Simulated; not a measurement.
Zr:
```cif
data_Zr2
_chemical_formula_sum 'Zr2'
_space_group_name_H-M_alt 'Im-3m'
_space_group_IT_number 229
_space_group_name_Hall '-I 4 2 3'
_cell_length_a 3.57600
_cell_length_b 3.57600
_cell_length_c 3.57600
_cell_angle_alpha 90.000
_cell_angle_beta 90.000
_cell_angle_gamma 90.000
loop_
_atom_site_label
_atom_site_type_symbol
_atom_site_symmetry_multiplicity
_atom_site_Wyckoff_symbol
_atom_site_fract_x
_atom_site_fract_y
_atom_site_fract_z
_atom_site_occupancy
Zr1 Zr 2 a 0.00000 0.00000 0.00000 1
```
(The calculation used a cell of 1 atom; values per cell refer to that cell.)

Relaxed with r²SCAN+D4.

Question: Which orbitals make up the states near the Fermi level at the r²SCAN+D4 level (PAW)?

Answer: Within 0.5 eV of the Fermi level: Zr 4d 88 %, Zr 5s 6 %. Projections are on Löwdin-orthogonalised atomic valence shells; empty p or d shells of many metals are not among them.

Question: Tabulate the density of states.

Answer: States/eV per cell of 1 atom, in 0.25 eV bins, energy from the Fermi level.

```csv
E (eV),total,Zr 4d,Zr 5s,Zr 4p
-5.85,0.00,0.00,0.00,0.00
-5.60,0.02,0.00,0.02,0.00
-5.35,0.05,0.00,0.04,0.00
-5.10,0.07,0.00,0.06,0.00
-4.85,0.09,0.00,0.08,0.00
-4.60,0.11,0.00,0.09,0.00
-4.35,0.13,0.01,0.11,0.00
-4.10,0.15,0.01,0.13,0.00
-3.85,0.18,0.02,0.14,0.01
-3.60,0.21,0.03,0.17,0.01
-3.35,0.27,0.06,0.19,0.01
-3.10,0.37,0.12,0.23,0.01
-2.85,0.80,0.47,0.30,0.01
-2.60,0.96,0.65,0.28,0.02
-2.35,1.08,0.81,0.24,0.02
-2.10,1.33,1.07,0.22,0.02
-1.85,1.42,1.20,0.18,0.02
-1.60,0.87,0.76,0.08,0.01
-1.35,0.66,0.60,0.04,0.01
-1.10,0.48,0.45,0.02,0.01
-0.85,1.06,1.01,0.01,0.02
-0.60,2.38,2.28,0.02,0.03
-0.35,1.75,1.64,0.05,0.02
-0.10,1.73,1.55,0.08,0.02
0.15,1.92,1.62,0.16,0.03
0.40,1.92,1.58,0.19,0.02
0.65,1.27,1.06,0.09,0.01
0.90,0.99,0.83,0.06,0.01
1.15,0.72,0.60,0.03,0.00
1.40,0.32,0.25,0.01,0.00
1.65,0.29,0.27,0.00,0.00
1.90,0.35,0.34,0.00,0.00
2.15,0.50,0.48,0.01,0.00
2.40,0.82,0.77,0.02,0.00
2.65,0.89,0.84,0.02,0.00
2.90,0.99,0.94,0.02,0.00
3.15,1.13,1.08,0.02,0.00
3.40,1.30,1.25,0.01,0.00
3.65,1.29,1.24,0.01,0.00
3.90,1.54,1.49,0.01,0.00
4.15,1.41,1.37,0.02,0.00
4.40,1.68,1.63,0.03,0.00
4.65,3.44,3.25,0.13,0.00
```

This is a known high-temperature phase of the composition, computed here at zero pressure and temperature. The cell was relaxed with r²SCAN+D4 under the symmetry of its start. At this level the phase is mechanically unstable. No spin polarisation was allowed. The pairwise dispersion correction was not fitted to metals. Scalar-relativistic: spin–orbit coupling is off unless named, which matters more the heavier the elements.

Potentials: the later of the program's two PAW sets.
